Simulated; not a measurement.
The cell whose phonons are given is a generated cell of V: the first start was made by placing the elements on the sites of a structure type, and the end was not matched to a known phase here, so it may be hypothetical. Known forms of V include space group No. 229.

Phonons of a relaxed structure of V by density-functional perturbation theory (low response-accuracy setting, no LO–TO term) at Γ and zone-boundary points with q components 0 or ½ of the primitive reciprocal vectors. Level of theory: r2SCAN (plane waves to 500 eV, PAW, scalar-relativistic). Γ-centred k-mesh 16×16×16, Fermi–Dirac smearing 0.05 eV. The values are rounded to 5 cm⁻¹; in metals and narrow-gap cells they move by 10 % and more with mesh and smearing.

```yaml
crystal:
  lattice:
    - [-2.31841, 2.31841, 1.27983]
    - [2.31841, -2.31841, 1.27983]
    - [2.31841, 2.31841, -1.27983]
  atoms:
    - { symbol: V, position: [0.75000, 0.25000, 0.50000] }
    - { symbol: V, position: [0.00000, 0.00000, 0.00000] }
```

Space group I4₁/amd (No. 141), AFLOW prototype A_tI4_141_a (A5, as in Sn).

Task: Is this structure dynamically stable at those wavevectors?

Result: It is dynamically unstable: imaginary modes at M (½, ½, ½) (135i cm⁻¹).

Task: Give the phonon wavenumbers.

Result: 
| q | wavenumbers (cm⁻¹; i marks imaginary) |
|---|---|
| Γ | 0 (×3), 180, 325 (×2) |
| N (½, 0, 0) | 80, 205, 210, 270, 280, 345 |
| X (½, ½, 0) | 80 (×2), 220 (×2), 225 (×2) |
| M (½, ½, ½) | 135i (×2), 135 (×2), 315 (×2) |

No spin polarisation in the result.
